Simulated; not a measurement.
hypothetical HgS (rock salt)

```yaml
crystal:
  lattice:
    - [0.00000, 2.72576, 2.72576]
    - [2.72576, 0.00000, 2.72576]
    - [2.72576, 2.72576, 0.00000]
  atoms:
    - { symbol: S, position: [0.00000, 0.00000, 0.00000] }
    - { symbol: Hg, position: [0.50000, 0.50000, 0.50000] }
```

The slice is a {100} plane (indices of the conventional cell) through the point (0.500, 0.500, 0.500) (fractional), spanned by u = [100] and v = [0 1 -1] in vectors of this cell: u (3.85 Å) and v (3.85 Å, at 90° to u). It covers one period; positions are fractions (u, v).

Calculation: PBEsol (plane waves to 420 eV, PAW, scalar-relativistic). k mesh 15×15×15. Near the nuclei the fields are pseudised (PAW); where an atom keeps semicore shells as valence, they peak there. HgS was placed on the rocksalt prototype; in this space group it isn't among the measured cells at hand, so it is a hypothetical phase, unless it forms under other conditions; the measured ambient cells at hand have space group No. 152 or 216. HgS was relaxed with its symmetry unable to fall. Spin-orbit coupling is left out, though Hg is heavy.

Three fields on this plane, each scaled to ten steps between its own extremes (0 low, 9 high; the total valence density on a logarithmic scale, the potential cut 8 eV below its top; x marks points blanked near nuclei; v = 0 in the bottom row):

Map A
```
|xxxxxx168999861xxxxx|
|xxxxx03689998630xxxx|
|xxxxx04788888740xxxx|
|xxxx0356655566530xxx|
|xx0035541xxx1455300x|
|1134553xxxxxxx355431|
|666764xxxxxxxxx46766|
|888861xxxxxxxxx16888|
|99985xxxxxxxxxxx5899|
|99985xxxxxxxxxxx5899|
|99985xxxxxxxxxxx5899|
|888861xxxxxxxxx16888|
|666764xxxxxxxxx46766|
|1134553xxxxxxx355431|
|xx0035541xxx1455300x|
|xxxx0356655566530xxx|
|xxxxx04788888740xxxx|
|xxxxx03689998630xxxx|
|xxxxxx168999861xxxxx|
|xxxxxx168999861xxxxx|
```

Map B
```
|xxxxxx742000247xxxxx|
|xxxxx96422122469xxxx|
|xxxxx86444344468xxxx|
|xxxx9766666666679xxx|
|xx9876778xxx8776789x|
|7766678xxxxxxx876667|
|444467xxxxxxxxx76444|
|122468xxxxxxxxx86422|
|00246xxxxxxxxxxx6420|
|00136xxxxxxxxxxx6310|
|00246xxxxxxxxxxx6420|
|122468xxxxxxxxx86422|
|444467xxxxxxxxx76444|
|7766678xxxxxxx876667|
|xx9876778xxx8776789x|
|xxxx9766666666679xxx|
|xxxxx86444344468xxxx|
|xxxxx96422122469xxxx|
|xxxxxx742000247xxxxx|
|xxxxxx741000147xxxxx|
```

Map C
```
|xxxxxx210000012xxxxx|
|xxxxx32111111123xxxx|
|xxxxx21234443212xxxx|
|xxxx2224688864222xxx|
|xx3222589xxx9852223x|
|2221258xxxxxxx852122|
|111248xxxxxxxxx84211|
|001369xxxxxxxxx96310|
|00148xxxxxxxxxxx8410|
|00148xxxxxxxxxxx8410|
|00148xxxxxxxxxxx8410|
|001369xxxxxxxxx96310|
|111248xxxxxxxxx84211|
|2221258xxxxxxx852122|
|xx3222589xxx9852223x|
|xxxx2224688864222xxx|
|xxxxx21234443212xxxx|
|xxxxx32111111123xxxx|
|xxxxxx210000012xxxxx|
|xxxxxx210000012xxxxx|
```

Question: Assign the maps to these fields: electron localisation function (ELF); valence electron density; electrostatic potential energy of an electron, from the cell's mean.

Answer: A is the electrostatic potential energy of an electron, from the cell's mean; B is the valence electron density; C is the electron localisation function (ELF).
